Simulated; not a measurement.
Nb$_{2}$H$_{2}$NO$_{2}$:
```xyz
7
Lattice="2.9307 0.0000 0.0000 -1.4654 2.5381 0.0000 0.0000 0.0000 42.0000" Properties=species:S:1:pos:R:3 pbc="T T F"
H      0.0000     1.6921    17.1992
O      0.0000     1.6921    18.1680
Nb     1.4654     0.8460    19.6039
N      0.0000     0.0000    21.0000
Nb     0.0000     1.6921    22.3961
O      1.4654     0.8460    23.8320
H      1.4654     0.8460    24.8008
```
Free-standing layer in the xy plane with vacuum along z and no interaction between images.

In-plane strain on the r²SCAN+D4-relaxed layer, atoms relaxed; the unnamed program at the r²SCAN+D4 level (PAW). Strained cells keep their symmetry and size, so buckling under compression is not allowed; words on stability below refer to the unstrained layer.

| strain x / y (%) | ΔE (meV/atom) | tension xx (N/m) | tension yy (N/m) | thickness (Å) | work function (eV) |
|---|---|---|---|---|---|
| -4 / -4 | 35.9 | -14.80 | -14.80 | 7.78 | 2.01 |
| -2 / -2 | 8.6 | -6.71 | -6.71 | 7.69 | 2.07 |
| -1 / 0 | 0.8 | -2.26 | -0.92 | 7.62 | 2.12 |
| 0 / 0 | 0.0 | 0.00 | 0.00 | 7.60 | 2.13 |
| 1 / 0 | 0.7 | 2.05 | 0.92 | 7.58 | 2.15 |
| 2 / 2 | 7.6 | 5.31 | 5.31 | 7.51 | 2.17 |
| 4 / 4 | 27.0 | 8.31 | 8.31 | 7.38 | 2.25 |

Space group P-3m1 (M2XT2 MXene (fcc sites)-type). The layer was typed in or built on a layer type; whether it exists free-standing was not checked. The cell was relaxed with r²SCAN+D4 under the symmetry of its start; whether a distortion lowers the energy is not shown. The workflow began spin-polarised and lost its moments.

Potentials: the later of the program's two PAW sets.
